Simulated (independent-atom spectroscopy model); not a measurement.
Simulated microprobe data: single-scattering Monte Carlo (8000 tracks, Dirac elastic cross sections, Joy-Luo stopping), k-ratios against notional pure-element standards, absorption on the way out, no fluorescence or Coster-Kronig feeding. H to Be give no line.

Question: At 20 keV and take-off angle 40° a compound of density 7.425 g/cm³ gives the k-ratios Cu Kα 0.351, Te Lα 0.630. It holds only these elements. What is its simplest formula?

Answer: The composition follows by iterating the matrix correction: CuTe, with mass fractions Cu 33.2 %, Te 66.8 %. The matrix corrections, mass fraction over k-ratio, are Cu 0.95, Te 1.06; the escaping fractions of the generated X-rays are Cu 0.94, Te 0.86.

Run: 0.66 s of CPU time on 1 thread of Intel(R) Xeon(R) Processor @ 2.60GHz (shared host), peak memory 0.87 GiB. The time includes the standards where they had not yet been cached.
